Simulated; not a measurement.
Ta$_{2}$O$_{5}$:
```cif
data_O20Ta8
_chemical_formula_sum 'Ta8 O20'
_space_group_name_H-M_alt 'C2/c'
_space_group_IT_number 15
_space_group_name_Hall '-C 2yc'
_cell_length_a 12.81986
_cell_length_b 4.86541
_cell_length_c 5.53209
_cell_angle_alpha 90.000
_cell_angle_beta 103.807
_cell_angle_gamma 90.000
loop_
_space_group_symop_operation_xyz
  'x, y, z'
  '-x, -y, -z'
  '-x, y, -z+1/2'
  'x, -y, z+1/2'
  'x+1/2, y+1/2, z'
  '-x+1/2, -y+1/2, -z'
  '-x+1/2, y+1/2, -z+1/2'
  'x+1/2, -y+1/2, z+1/2'
loop_
_atom_site_label
_atom_site_type_symbol
_atom_site_symmetry_multiplicity
_atom_site_Wyckoff_symbol
_atom_site_fract_x
_atom_site_fract_y
_atom_site_fract_z
_atom_site_occupancy
Ta1 Ta 8 f 0.14027 0.24637 0.26606 1
O1 O 8 f 0.38976 0.05480 0.02483 1
O2 O 8 f 0.20491 0.07062 0.62757 1
O3 O 4 e 0.00000 0.10312 0.25000 1
```
(The calculation used a cell of 14 atoms; values per cell refer to that cell.)

Relaxed at zero pressure with DFT-r²SCAN with PAW potentials.

Task: The volume is lowered by 9 % and shape and atoms relax at that volume. What pressure results, and how do the axes share the change?

Result: 14.7 GPa; a -2.1 %, b -2.7 %, c -2.9 %; the energy rises by 45 meV/atom.

Task: The gap sampled on the k-mesh is 3.70 eV before. And after?

Result: 3.98 eV.

Task: Give the new structure.

Result: 
Space group C2/c (No. 15); a = 12.5544 Å, b = 4.7320 Å, c = 5.3710 Å, α = γ = 90.00°, β = 107.13°

```
atom  site  symmetry       x       y       z
----  ----  --------  ------  ------  ------
Ta      8f         1  0.1366  0.2427  0.2476
O       8f         1  0.3974  0.0666  0.0621
O       8f         1  0.2063  0.0806  0.6282
O       4e         2  0.0000  0.0727  0.2500
```

The phase is kept; no other phase was compared at this pressure.

The start of the workflow was typed in or built on a structure type; neither database checked (COD, Materials Project) lists it. COD files the formula under space group No. 49, so this cell is another polymorph or a model. Whether it is the stable phase at ambient conditions was not checked. The r²SCAN relaxation kept the symmetry of its start; its stability against distortions is not shown here. The run is not spin-polarised. Scalar-relativistic: spin–orbit coupling is off unless named, which matters more the heavier the elements.

Potentials: the earlier of the program's two PAW sets. The files were generated under PBE; for other functionals the program regenerates the frozen cores, and for LDA and PBEsol the local potential too.
